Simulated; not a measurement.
# Rb$_{2}$CuSbCl$_{6}$: symmetry broken, then relaxed

These are results of an electronic-structure code, DFT PBE, scalar-relativistic, plane waves, PAW, not measurements. The runs took a 420 eV cutoff, a Γ-centred 4×4×4 mesh and Gaussian smearing (0.05 eV). No spin polarisation. Energies are free energies at this smearing, counted from the undisturbed cell; pressure is positive in compression.

The starting cell (relaxed at this level; it needn't be the usual structure):

```
Rb Cu Sb Cl
1.0
     0.00000    5.20918    5.20918
     5.20918    0.00000    5.20918
     5.20918    5.20918    0.00000
Rb Cu Sb Cl
2 1 1 6
Direct
  0.75000 0.75000 0.75000
  0.25000 0.25000 0.25000
  0.50000 0.50000 0.50000
  0.00000 0.00000 0.00000
  0.74213 0.25787 0.25787
  0.25787 0.25787 0.74213
  0.25787 0.74213 0.74213
  0.25787 0.74213 0.25787
  0.74213 0.25787 0.74213
  0.74213 0.74213 0.25787
```

The atoms are displaced (Å, in the unstrained cell):

```tsv
atom	ux	uy	uz
Rb1	0.003	-0.002	0.001
Rb2	0.003	-0.002	0.001
Cu3	-0.029	0.020	-0.008
Sb4	0.003	-0.002	0.001
Cl5	0.003	-0.002	0.001
Cl6	0.003	-0.002	0.001
Cl7	0.003	-0.002	0.001
Cl8	0.003	-0.002	0.001
Cl9	0.003	-0.002	0.001
Cl10	0.003	-0.002	0.001
```

Cell and atoms are then relaxed.

Question: Does the relaxation return to the undisturbed structure?

Answer: Yes (up to a choice of domain or origin): same space group and volume, and an energy 0.0 meV/atom from it. The disturbance itself cost 0.1 meV/atom. The final space group reads Fm-3m (tolerance 0.05 Å) and the volume changes by 0.02 %.

Final structure:

```
Rb Cu Sb Cl
1.0
     0.00003    5.20945    5.20925
     5.20967    0.00006    5.20923
     5.20973    5.20949   -0.00001
Rb Cu Sb Cl
2 1 1 6
Direct
  0.75002 0.74999 0.74999
  0.25002 0.24997 0.25000
  0.50004 0.49994 0.50000
  0.00001 0.99998 0.00000
  0.74217 0.25784 0.25780
  0.25782 0.25787 0.74216
  0.25781 0.74219 0.74218
  0.25782 0.74218 0.25784
  0.74215 0.25786 0.74218
  0.74214 0.74218 0.25785
```

The relaxation, step by step (energy from the first step; small jumps at an unchanged geometry come where the plane waves are selected anew for the new cell):

| step | ΔE (meV/atom) | largest force component (eV/Å) | pressure (GPa) |
| --- | --- | --- | --- |
| 1 | 0.0 | 0.056 | 0.01 |
| 2 | -0.1 | 0.019 | 0.01 |
| 3 | -0.1 | 0.018 | 0.00 |
| 4 | -0.1 | 0.013 | 0.01 |
| 5 | -0.1 | 0.000 | 0.00 |
| 6 | -0.1 | 0.000 | 0.00 |

Frames along the relaxation (Å, eV/Å):

```xyz
10
Lattice="0.000 5.209 5.209 5.209 0.000 5.209 5.209 5.209 0.000" Properties=species:S:1:pos:R:3:forces:R:3 pbc="T T T" step=1
Rb    7.817    7.812    7.815   -0.001    0.001    0.000
Rb    2.608    2.602    2.605   -0.001    0.001    0.000
Cu    5.180    5.229    5.201    0.040   -0.028    0.011
Sb    0.003   -0.002    0.001   -0.056    0.040   -0.015
Cl    2.690    5.207    5.210    0.007    0.001    0.000
Cl    5.212    5.207    2.687   -0.001    0.001    0.000
Cl    7.735    5.207    5.210    0.018    0.001    0.000
Cl    5.212    2.684    5.210   -0.002   -0.013    0.000
Cl    5.212    7.730    5.210   -0.001   -0.004    0.000
Cl    5.212    5.207    7.733   -0.002    0.001    0.007
10
Lattice="0.000 5.209 5.209 5.209 0.000 5.209 5.210 5.209 0.000" Properties=species:S:1:pos:R:3:forces:R:3 pbc="T T T" step=2
Rb    7.817    7.812    7.815   -0.002    0.001   -0.001
Rb    2.607    2.603    2.605   -0.002    0.001    0.000
Cu    5.186    5.226    5.203    0.019   -0.013    0.005
Sb   -0.004    0.003   -0.001    0.009   -0.007    0.003
Cl    2.693    5.207    5.210   -0.013    0.001    0.000
Cl    5.212    5.207    2.688   -0.001    0.000   -0.002
Cl    7.739    5.208    5.210   -0.010    0.000    0.000
Cl    5.212    2.682    5.210    0.000    0.008    0.000
Cl    5.212    7.728    5.210   -0.001    0.008    0.000
Cl    5.212    5.208    7.734    0.000    0.000   -0.004
10
Lattice="0.000 5.210 5.209 5.210 0.000 5.209 5.210 5.210 0.000" Properties=species:S:1:pos:R:3:forces:R:3 pbc="T T T" step=3
Rb    7.817    7.813    7.815   -0.001    0.001    0.000
Rb    2.607    2.604    2.605   -0.001    0.001    0.000
Cu    5.188    5.225    5.204    0.018   -0.012    0.005
Sb   -0.003    0.002   -0.001    0.006   -0.004    0.002
Cl    2.692    5.208    5.210   -0.011    0.000    0.000
Cl    5.212    5.208    2.688    0.000    0.000   -0.002
Cl    7.739    5.208    5.210   -0.008    0.000    0.000
Cl    5.212    2.683    5.210    0.000    0.006    0.000
Cl    5.213    7.729    5.210    0.000    0.007    0.000
Cl    5.212    5.208    7.734    0.000    0.000   -0.003
10
Lattice="0.000 5.210 5.209 5.210 0.000 5.209 5.210 5.210 0.000" Properties=species:S:1:pos:R:3:forces:R:3 pbc="T T T" step=4
Rb    7.815    7.815    7.814    0.000    0.000    0.000
Rb    2.605    2.605    2.605    0.000    0.000    0.000
Cu    5.208    5.212    5.209    0.002   -0.001    0.001
Sb    0.000    0.000    0.000    0.000    0.000    0.000
Cl    2.686    5.209    5.210    0.011    0.000    0.000
Cl    5.210    5.210    2.685    0.000    0.000    0.012
Cl    7.735    5.210    5.209   -0.013    0.000    0.000
Cl    5.210    2.685    5.209    0.000    0.012    0.000
Cl    5.211    7.734    5.209    0.000   -0.012    0.000
Cl    5.210    5.210    7.734    0.000    0.000   -0.012
10
Lattice="0.000 5.209 5.209 5.210 0.000 5.209 5.210 5.209 0.000" Properties=species:S:1:pos:R:3:forces:R:3 pbc="T T T" step=5
Rb    7.814    7.814    7.814    0.000    0.000    0.000
Rb    2.605    2.605    2.605    0.000    0.000    0.000
Cu    5.209    5.210    5.209    0.000    0.000    0.000
Sb    0.000    0.000    0.000    0.000    0.000    0.000
Cl    2.686    5.209    5.209    0.000    0.000    0.000
Cl    5.210    5.209    2.686    0.000    0.000    0.000
Cl    7.733    5.209    5.209    0.000    0.000    0.000
Cl    5.210    2.686    5.209    0.000    0.000    0.000
Cl    5.210    7.733    5.209    0.000    0.000    0.000
Cl    5.210    5.209    7.732    0.000    0.000    0.000
10
Lattice="0.000 5.209 5.209 5.210 0.000 5.209 5.210 5.209 0.000" Properties=species:S:1:pos:R:3:forces:R:3 pbc="T T T" step=6
Rb    7.814    7.814    7.814    0.000    0.000    0.000
Rb    2.605    2.605    2.605    0.000    0.000    0.000
Cu    5.209    5.210    5.209    0.000    0.000    0.000
Sb    0.000    0.000    0.000    0.000    0.000    0.000
Cl    2.686    5.209    5.209    0.000    0.000    0.000
Cl    5.210    5.209    2.686    0.000    0.000    0.000
Cl    7.733    5.209    5.209    0.000    0.000    0.000
Cl    5.210    2.686    5.209    0.000    0.000    0.000
Cl    5.210    7.733    5.209    0.000    0.000    0.000
Cl    5.210    5.209    7.732    0.000    0.000    0.000
```

Cost: 3 runs of about 7.9 core-minutes in all, on Arm Neoverse V1 (shared hosts).